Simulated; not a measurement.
Clean, relaxed (101) surface of Ti2O, space group P-3m1 (No. 164) (top face towards +c; atoms held fixed, by place in the list: 1, 2, 3, 4, 5, 6):

```xyz
12
Lattice="2.9790 0.0000 0.0000 -1.4895 5.4540 0.0000 0.0000 0.0000 24.1243" Properties=species:S:1:pos:R:3 pbc="T T T"
Ti    1.4895    5.1407    8.5000
O     1.4895    1.2203    8.6527
Ti    0.0000    2.7540    8.8053
Ti    1.4895    0.9070   10.7730
O     0.0000    2.4406   10.9257
Ti    1.4895    3.9743   11.0783
Ti    0.0010    2.1173   13.0359
O     1.4901    3.6483   13.1687
Ti    0.0010    5.1631   13.3755
Ti    1.4903    3.5271   15.2349
O     0.0029    4.9798   15.6438
Ti    0.0038    0.9530   15.5127
```

Theory: DFT PBE, scalar-relativistic, plane waves, PAW. Cutoff 420 eV; k points 10×6×1 on the computed 12-atom cell (Γ-centred); Gaussian smearing, width 0.10 eV; no spin polarisation. A dipole correction removes the field between periodic images along c.

F (atom) is adsorbed on the top face, one adsorbate per 16.2 Å², and relaxed from 2 starting sites (fractions of a and b). The adsorption energy is E(slab + adsorbate) − E(slab) − E(free adsorbate, spin-polarised where open-shell). Heights count from the highest slab atom after relaxation. Δφ is the top face's. Δp counts per cell along +c. Bonded neighbours lie within 1.25 times the sum of covalent radii (1.35 for H) and, on that scale, within 12 % of the closest. With the adsorbate the cell is lengthened along c to keep the vacuum.

| start | ends at | E_ads (eV) | height (Å) | shortest contact | Δφ (eV) | Δp (e·Å) |
| --- | --- | --- | --- | --- | --- | --- |
| top (O) at (0.46, 0.91) | (0.68, 0.36), 3 bonded neighbours (Ti) | -6.35 | 0.98 | F–Ti 2.13 Å | -0.27 | +0.024 |
| hollow (Ti-Ti-Ti) at (0.67, 0.33) | (0.68, 0.36), 3 bonded neighbours (Ti) | -6.35 | 0.98 | F–Ti 2.13 Å | -0.27 | +0.024 |


Each end is the local minimum or symmetric point that its start leads to. The slab is only 7.1 Å thick, so the energies aren't converged with thickness.

Spin polarisation was left out, and a magnetic state may lie lower.

Wall time of the runs, where recorded: PBE cell relaxation (3 atoms), 66 s on one thread; PBE relaxation (3 runs, 12 to 13 atoms), 7.8 to 28 min each on 2 threads; PBE single point, 8 min on one thread. They ran on various AMD EPYC, Arm Neoverse and Intel Xeon processors (where recorded). Launch command of the longest: `dft run input.yaml --threads 2 --pin off --max-ram 5120MiB --backend cpu --events-out ev --progress --plain --runs-dir out`. The times give a sense of scale, and aren't a controlled comparison. Some hosts were shared, and the program was a development build.
